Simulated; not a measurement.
LaF3:
Space group P6₃/mmc (No. 194); a = 4.1294 Å, b = 4.1294 Å, c = 7.2868 Å, α = 90.00°, β = 90.00°, γ = 120.00°

```
atom  site  symmetry       x       y       z
----  ----  --------  ------  ------  ------
La      2c      -6m2  0.3333  0.6667  0.2500
F       4f       3m.  0.6667  0.3333  0.0799
F       2b      -6m2  0.0000  0.0000  0.2500
```

Relaxed with PBEsol.

Task: Give the optical modes at the zone centre with their infrared activity from DFPT, PBEsol in a plane-wave PAW code.

Result: Transverse frequencies, without the LO–TO term; a row sums one degenerate level.

| ω (cm⁻¹) | degeneracy | IR ((D/Å)²/amu) | activity | symmetry |
|---|---|---|---|---|
| 65 | 2 | 0.00 | IR-inactive | E2g |
| 132 | 1 | 7.27 | IR | A2u |
| 136 | 1 | 0.00 | IR-inactive | B1g |
| 138 | 2 | 0.00 | IR-inactive | E2u |
| 144 | 2 | 31.12 | IR | E1u |
| 230 | 1 | 15.69 | IR | A2u |
| 234 | 2 | 0.00 | IR-inactive | E2g |
| 234 | 1 | 0.00 | IR-inactive | B1g |
| 253 | 1 | 0.00 | IR-inactive | B1g |
| 254 | 2 | 0.00 | IR-inactive | E1g |
| 361 | 2 | 10.70 | IR | E1u |
| 365 | 2 | 0.00 | IR-inactive | E2g |
| 390 | 1 | 0.00 | IR-inactive | A1g |
| 447 | 1 | 0.00 | IR-inactive | B2u |

Task: How high does the top mode go among those that the LO–TO term moves?

Result: 458 cm⁻¹ for q along x, 458 cm⁻¹ for q along y, 441 cm⁻¹ for q along z.

Space group P6_3/mmc. The first step of the workflow began from a Materials Project structure, measured or hypothetical; the Crystallography Open Database files this formula in space group No. 194, but the cells were not matched. Its standing as an ambient phase is unchecked. The PBEsol relaxation kept the symmetry of its start. At this level the phase is dynamically unstable (imaginary phonons). Spin–orbit coupling is left out wherever it is not named.

Potentials: the later of the program's two PAW sets.
